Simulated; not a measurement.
According to the unnamed program at the PBE level (PAW), Cu$_{2}$SiSe$_{3}$ in the monoclinic phase (Cc; Pearson symbol mS24) relaxes to a = 6.744 Å, b = 11.833 Å, c = 6.768 Å, β = 108.6°. Si has 4 nearest neighbours from 2.29 Å (tetrahedral); Cu on 4a has 4 nearest neighbours from 2.41 Å (tetrahedral); Cu on 4a has 4 nearest neighbours from 2.41 Å (tetrahedral); Se on 4a has 4 nearest neighbours from 2.29 Å (tetrahedral). Against the elements it lies at -0.28 eV/atom, with no fitted shifts.

It is gapped at this level: 0.20 eV (smallest direct gap 0.21 eV).

The first step of the workflow began from a Materials Project structure, measured or hypothetical; the Crystallography Open Database copy checked does not list it. With Si and Cu taken as one species the cell has the higher symmetry F-43m, so it may be an ordered model of a mixed-site phase. Its standing as an ambient phase is unchecked. The PBE relaxation kept the symmetry of its start; its stability against distortions is not shown here. The run is not spin-polarised. The references are the lowest solids computed at this level, not always the standard phases. Spin–orbit coupling is left out wherever it is not named.

Potentials: the later of the program's two PAW sets.
